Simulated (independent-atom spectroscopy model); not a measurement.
## X-ray reflectivity of AlAs / Si

Simulated: specular X-ray reflectivity by Parratt recursion with Névot-Croce roughness and Henke factors; no beam divergence or background; θ is the grazing angle of incidence, not 2θ. Photon energy 6930.3 eV; layers from the top.

```tsv
layer	density (g/cm³)	thickness (nm)	roughness of its top (nm)
AlAs	3.2	4.98	0.94
Si	2.33	substrate	0.95
```

(θ (°), log₁₀ R): (0.100, -0.01), (0.150, -0.02), (0.200, -0.03), (0.250, -0.09), (0.300, -0.85), (0.350, -1.25), (0.400, -1.54), (0.450, -1.78), (0.500, -2.00), (0.550, -2.21), (0.600, -2.42), (0.650, -2.62), (0.700, -2.83), (0.750, -3.03), (0.800, -3.24), (0.850, -3.45), (0.900, -3.66), (0.950, -3.86), (1.000, -4.05), (1.050, -4.21), (1.100, -4.36), (1.150, -4.48), (1.200, -4.59), (1.250, -4.68), (1.300, -4.78), (1.350, -4.88), (1.400, -4.98), (1.450, -5.10), (1.500, -5.22), (1.550, -5.36), (1.600, -5.50), (1.650, -5.66), (1.700, -5.83), (1.750, -6.01), (1.800, -6.20), (1.850, -6.40), (1.900, -6.60), (1.950, -6.80), (2.000, -6.99), (2.050, -7.17)

The reflectivity stays below one half from 0.3° on. Away from its ends the grid shows no minima deeper than 0.02 in log₁₀ R, and log₁₀ R is -7.2 at 2.05°.
